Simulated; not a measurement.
Data:

BeSe:
```
BeSe
1.0
    0.00000     2.54068     2.54068
    2.54068     0.00000     2.54068
    2.54068     2.54068     0.00000
Be Se
1 1
Cartesian
  0.00000   0.00000   0.00000
  3.81102   3.81102   3.81102
```

This is the LDA-relaxed structure.

Task: All from LDA (plane waves, PAW), unless another level is named. Predict the static dielectric constant ε0 (ions relaxed, cell fixed).

Result: 7.61.

Task: Next, the Born charges (a third of the trace)?

Result: Be +1.48, Se -1.48 e.

Task: What about the largest static χ(2) component, in magnitude?

Result: 4.4 pm/V.

Task: What about the electronic dielectric constant ε∞ (DFPT)?

Result: 6.11.

Space group F-43m (zinc blende). The cell was relaxed with LDA under the symmetry of its start; phonons on a q-mesh show no instability. Scalar-relativistic: spin–orbit coupling is off unless named, which matters more the heavier the elements.

Potentials: the earlier of the program's two PAW sets. The files were generated under PBE; for other functionals the program regenerates the frozen cores, and for LDA and PBEsol the local potential too.
